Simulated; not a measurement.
TeMo (CsCl type), relaxed and computed with several functionals (plane waves, PAW).

```tsv
functional	a (Å)	ΔH_f (eV/atom)	B₀ by P(V) fit (GPa)
PBEsol	3.295	0.25	174
PBE	3.335	0.35	155
r²SCAN	(withheld)	(withheld)	(withheld)
```

Task: What belongs in the gaps?

Result: 
- r²SCAN, a (Å): 3.322
- r²SCAN, ΔH_f (eV/atom): 0.41
- r²SCAN, B₀ by P(V) fit (GPa): 163

Typed or built starts, not in the databases checked: TeMo, CsCl type. All cells were relaxed under the symmetry of their starts (and spin orders); stability against distortions was not tested throughout. Rows with no word on spin ran without spin polarisation. Scalar-relativistic: spin–orbit coupling is off unless named, which matters more the heavier the elements.

Potentials: the later of the program's two PAW sets.

The program is a plane-wave DFT code.

Formation energies count from the lowest solids of the elements computed at the same level, not from gases.
